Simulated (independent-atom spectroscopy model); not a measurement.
Ga₂PbSe₄: neutron scattering length density

Material: Ga₂PbSe₄, density 5.921 g/cm³ (from a DFT-relaxed cell). Computed from tabulated neutron scattering lengths and cross sections; absorption goes as the wavelength, and magnetic scattering is left out.

Wavelength 1.54 Å.

- Scattering length density: 3.01 × 10⁻⁶ Å⁻²
- Critical q: 0.0123 Å⁻¹
- Absorption coefficient: 0.242 cm⁻¹
- Incoherent coefficient: 0.00863 cm⁻¹
- N × coherent cross section (no crystal structure): 0.303 cm⁻¹
- 1/e length, absorption and incoherent: 39.9 mm
- X-ray scattering length density at Cu Kα (rₑNΣf₁, Henke): 41.0 × 10⁻⁶ Å⁻²
